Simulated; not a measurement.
The relaxed structure here is a generated cell of InSb: the first start was made by placing the elements on the sites of a structure type, and the end was not matched to a known phase here, so it may be hypothetical. Known forms of InSb include space group No. 216.

One stationary structure of InSb. All values below come from r2SCAN (plane waves to 500 eV, PAW, scalar-relativistic).

```
CELL_PARAMETERS angstrom
      4.24987     0.00000     0.00000
     -2.12494     3.68050     0.00000
      0.00000     0.00000     7.30179
ATOMIC_POSITIONS crystal
  In 0.00000 0.00000 0.00000
  In 0.00000 0.00000 0.50000
  Sb 0.66667 0.33333 0.25000
  Sb 0.33333 0.66667 0.75000
```

Question: Find the space group and the Wyckoff positions (tolerance 0.01 Å).

Answer: Space group P6₃/mmc (No. 194); a = b = 4.250 Å, c = 7.302 Å, α = β = 90.00°, γ = 120.00°

```
atom  site  symmetry       x       y       z
----  ----  --------  ------  ------  ------
In      2a      -3m.  0.0000  0.0000  0.0000
Sb      2d      -6m2  0.6667  0.3333  0.2500
```

This is the NiAs type.

Question: Give the shortest distances between elements (the closest pairs, up to four, under 3.6 Å).

Answer: In–Sb 3.06 Å.

The volume per atom is 28.55 Å³, the density is 6.88 g/cm³ and the band gap is zero (metallic). The density of states at the Fermi level comes out as about 0.48 states/eV/atom (0.05 eV Fermi–Dirac broadening, 13×13×7 k-mesh).

No spin polarisation in the result.

The run could not lose the symmetry of its start; a randomly shaken copy of 8 atoms returns to this structure.
